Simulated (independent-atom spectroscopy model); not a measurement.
Simulated: angle-resolved photoelectron peak ratio of a uniform film on a substrate, with effective attenuation lengths from TPP-2M inelastic mean free paths (nominal band gaps) corrected for elastic scattering by the single-scattering albedo, Dirac-Hartree-Slater cross sections, magic-angle geometry in the dipole approximation. Angles are from the surface normal. Film Cr (6.45 g/cm³) on SiC (3.21 g/cm³), photon energy 5414.7 eV, peaks Cr 2s (film) and Si 1s (substrate).

Attenuation lengths: 5.67 nm for the film peak in the film, 4.44 nm for the substrate peak in the film and 5.94 nm in the substrate.

**Question.** The model is R = R∞·[1 − exp(−d/(L_f cos θ))]/exp(−d/(L_s cos θ)), with L_f and L_s the lengths of the film and substrate peaks in the film, and R∞ = 0.6159 the ratio of the two bulk signals. How thick is the film?

```
emission angle (°)  film/substrate ratio
                 0                  10.4
                10                  10.9
                20                  12.7
                30                  16.9
                40                  26.8
                45                  37.4
                50                  57.2
                55                   100
```

**Answer.** d = 13 nm. At normal emission 1 − exp(−d/L_f) = 0.899 and exp(−d/L_s) = 0.0533, which gives R ≈ 10.4.
